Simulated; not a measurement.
## Mg2Si (antifluorite type, space group Fm-3m): scan of one atom of the cell

Relaxed Mg2Si (antifluorite type, space group Fm-3m):

```
CELL_PARAMETERS angstrom
      0.00000     3.16274     3.16274
      3.16274     0.00000     3.16274
      3.16274     3.16274     0.00000
ATOMIC_POSITIONS crystal
  Si 0.00000 0.00000 0.00000
  Mg 0.25000 0.25000 0.25000
  Mg 0.75000 0.75000 0.75000
```

In each cell atom 2 (Mg, nearest neighbour Si at 2.739 Å; its periodic images, 4.5 Å or more away, move with it) moves by s·(-0.577, 0.577, 0.577) (towards the nearest neighbour), the rest being held.

The numbers are results of PBEsol (plane waves to 420 eV, PAW, scalar-relativistic), not measurements. k mesh 10×10×10 (Γ-centred), Fermi-Dirac smearing 0.05 eV. Energies are smeared free energies. Stress and pressure are positive under compression. As the smearing reaches across the gap at some points, energies and forces of such displacements shift with the k mesh and the smearing. F∥ is the force on the atom along that direction. Mg2Si was relaxed with its symmetry unable to fall. The PAW data are the program's earlier set. ΔE is measured from the undisplaced structure.

| s (Å) | ΔE (eV/cell) | F∥ (eV/Å) | P (GPa) |
|---|---|---|---|
| -0.820 | 0.785 | 1.295 | 4.1 |
| -0.656 | 0.571 | 1.307 | 3.1 |
| -0.492 | 0.363 | 1.207 | 2.0 |
| -0.328 | 0.182 | 0.976 | 1.0 |
| -0.164 | 0.051 | 0.587 | 0.3 |
| 0.000 | 0.000 | 0.000 | 0.0 |
| 0.164 | 0.065 | -0.845 | 0.4 |
| 0.328 | 0.297 | -2.060 | 1.7 |
| 0.492 | 0.773 | -3.860 | 4.3 |
| 0.656 | 1.615 | -6.606 | 8.6 |
| 0.820 | 3.020 | -10.825 | 15.0 |

Read from the data:

```
Property                                                                                                                                                Value
--------------------------------------------------------  ---------------------------------------------------------------------------------------------------
Energy at s = 0.820 Å                                                                                                                           3020 meV/cell
Force along the line at s = -0.820 Å                                                                                                                1.30 eV/Å
Symmetry of the curve                                                                                     not even: the positive side lies higher at ±0.820 Å
Shape of the curve                                                                             a single well with its minimum at or next to zero displacement
Force constant k = d²E/ds² at s = 0 (finite differences)                                                                                           4.28 eV/Å²
Harmonic estimate at the end of the scan                  ½ks² = 1439 meV/cell against the computed 3020 meV/cell, so the well is stiffer than harmonic there
```

The 11 points together took about 2.4 core-minutes (a rough figure).

(A displaced cell: forces are minus the slopes of the energy, force constants its curvatures, and phonons follow from these.)
